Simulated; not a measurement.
TlSbTe2:
```yaml
crystal:
  lattice:
    - [2.24976, 1.29890, 7.93859]
    - [-2.24976, 1.29890, 7.93859]
    - [0.00000, -2.59780, 7.93859]
  atoms:
    - { symbol: Te, position: [0.23888, 0.23888, 0.23888] }
    - { symbol: Te, position: [0.76112, 0.76112, 0.76112] }
    - { symbol: Sb, position: [0.50000, 0.50000, 0.50000] }
    - { symbol: Tl, position: [0.00000, 0.00000, 0.00000] }
```

Relaxed with PBE. Special points in fractions of this cell's reciprocal vectors: Γ (0.000, 0.000, 0.000); T (0.500, 0.500, 0.500); H2 (0.815, 0.185, 0.500); H0 (0.500, -0.185, 0.185); L (0.500, 0.000, 0.000); S0 (0.342, -0.342, 0.000); S2 (0.658, 0.000, 0.342); F (0.500, 0.000, 0.500).

### Question
List the band energies nearest the valence-band maximum at these points for PBE (plane waves, PAW).

### Answer
In eV from the valence-band maximum; about four levels below and three above (degenerate sets whole), none deeper than 8.9 eV; points with the same levels are listed once.

```tsv
k	below	above
Γ	-1.85 -1.12 -1.12 0.00	0.18 1.00 1.00
T	-1.32 -1.21 -1.21 -0.71	1.14 1.28 1.28
H2	-3.38 -2.06 -1.44 -1.07	1.77 1.78 2.90
L	-2.57 -2.35 -1.89 -1.57	2.23 2.45 3.02
S0	-3.52 -2.04 -1.57 -0.68	1.06 2.47 2.53
F	-3.19 -1.24 -1.13 -0.31	0.47 0.83 1.35
```

Space group R-3m. The workflow started from an entry of the Crystallography Open Database (COD). Whether it is the stable phase at ambient conditions was not checked. Symmetry was held in the PBE relaxation; its stability against distortions is not shown here. Scalar-relativistic: spin–orbit coupling is off unless named, which matters more the heavier the elements.

Potentials: the later of the program's two PAW sets.
